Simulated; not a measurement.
A short materials screen. A metal film that reacts with Si consumes substrate; on a shallow junction the depth consumed per thickness of contact matters as much as the driving force.

The yardstick is NiSi2. 10 nm of metal is deposited and fully reacted. All products have no gap at this level.

Computed with a plane-wave PAW program. volume per atom: r²SCAN, relaxed cell; metal volume, Si volume: r²SCAN, the element in its room-temperature structure; ΔH_f: r²SCAN, 0 K, against the elements in the same set-up, no fitted corrections.

Runs started from generated or typed cells of the structure named: CoSi2; NiSi; NiSi2; TiSi2. No claim is made that these are known or stable phases: Rh5Si3 (Pbam, oP16); TiSi (Pnma, oP8). Of the phases: C49 TiSi2 is the metastable form in films. Run without spin polarisation: CoSi2, NiSi, NiSi2. Spin–orbit coupling is left out unless named. No other phase of the formula is at hand at the same level beside Rh5Si3 (Pbam, oP16). ΔH_f counts from the lowest computed solid of each element: Co (double hcp, P6_3/mmc, ferromagnetic), Ni (Fm-3m, ferromagnetic), Rh (Fm-3m), Si (Fd-3m), Ti (P6/mmm, the ω phase, which lies below the usual hcp at this level).

```tsv
crystal	Si atoms per metal atom	V (Å³/atom)	V of the metal (Å³/atom)	V of Si (Å³/atom)	ΔH_f (eV/atom)
CoSi2 (Fm-3m)	2.000	12.51	10.61	20.17	−0.406
Rh5Si3 (Pbam, oP16)	0.600	13.21	13.72	20.17	−0.775
NiSi (Pnma)	1.000	11.90	10.52	20.17	−0.477
NiSi2 (Fm-3m), reference	2.000	13.01	10.52	20.17	−0.351
TiSi (Pnma, oP8)	1.000	14.74	17.31	20.17	−0.796
TiSi2 (Cmcm)	2.000	14.16	17.31	20.17	−0.547
```

Model: Si consumed = metal thickness × y × V(Si)/V(metal); product = metal thickness × (1 + y) × V/V(metal); ratio = consumed/product; volume change = product/(metal + consumed) − 1.

Task: From the table, find Si consumed, product thickness, Si consumed per nm of product and volume change for TiSi2.

Result: 
- Si consumed: 10 × 2.000 × 20.17/17.31 = 23.30 nm
- product thickness: 10 × (1 + 2.000) × 14.16/17.31 = 24.54 nm
- Si consumed per nm of product: 23.30/24.54 = 0.95
- volume change: 100 × (24.54/(10 + 23.30) − 1) = −26 %

Task: Which order results for Si consumed per nm of product (lowest first)?

Result: The same steps for every row:

```csv
crystal,Si consumed (nm),product thickness (nm),consumed per nm of product,volume change (%)
CoSi2 (Fm-3m),38.02,35.37,1.07,−26
"Rh5Si3 (Pbam, oP16)",8.82,15.41,0.57,−18
NiSi (Pnma),19.17,22.62,0.85,−22
"NiSi2 (Fm-3m), reference",38.35,37.10,1.03,−23
"TiSi (Pnma, oP8)",11.65,17.03,0.68,−21
TiSi2 (Cmcm),23.30,24.54,0.95,−26
```

In order of Si consumed per nm of product, lowest first: Rh5Si3 (Pbam, oP16) (0.57 ± 0.018), TiSi (Pnma, oP8) (0.68 ± 0.022), NiSi (0.85 ± 0.027), TiSi2 (0.95 ± 0.030), NiSi2 (1.03 ± 0.033) ≈ CoSi2 (1.07 ± 0.034). The ± follows from allowances picked for this note (volume per atom 1 %, metal volume 1 %, 3 % for the model), carried to first order and added in quadrature; ≈ joins neighbours closer than their two ± added in quadrature. 4 of the 5 others clearly beat the reference on this figure.

Which phase forms first is kinetic; barrier heights, resistivities and agglomeration are not treated. Phases over 50 meV/atom above the lowest one at hand were not drawn (by r²SCAN where it compared them, else by the largest value; a layered or molecular lowest phase counts only with a dispersion term); other phases could lie lower still. The rows are a sample and no shortlist: familiar crystals first, some related and some not, whatever their agreement with measurement; tables with many equal figures were not kept. Limits of the draw: ΔH_f under −0.03 eV/atom; for ΔH_f, runs without a dispersion term and no Mn. As a rule kept out of such tables: 4f compounds, open-shell compounds run without a Hubbard term, cells found unstable in the tests at hand, cells close to a higher symmetry, and runs set to a pressure or over 12 % in volume from the crystal's fullest run.
